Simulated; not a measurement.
According to plane-wave PAW LDA, Co in the dhcp (α-La type) structure (P6_3/mmc) relaxes to a = 2.428 Å, c = 7.864 Å. Co on 2a has 12 nearest neighbours from 2.41 Å (cuboctahedral); Co on 2c has 12 nearest neighbours from 2.41 Å (anticuboctahedral).

Electronic character: metallic (no gap). The magnetic state found is ferromagnetic. The net moment is 1.53 μB per atom.

An equation-of-state fit gives a bulk modulus of 271 GPa.

The workflow started from a Materials Project entry (that database holds measured and hypothetical structures alike). Its sites differ from those of the usual phase in this space group: another stacking or structure type. The LDA relaxation kept the symmetry of its start; whether a distortion lowers the energy is not shown. Magnetic state: ferromagnetic, chosen from 5 collinear starts compared on coarse meshes (ties went to the first, and starts can fall back to one state), not a proven ground state. Axis ratios of metals converge slowly with the k-mesh, so a and c are less sure than the volume.

Potentials: the later of the program's two PAW sets.
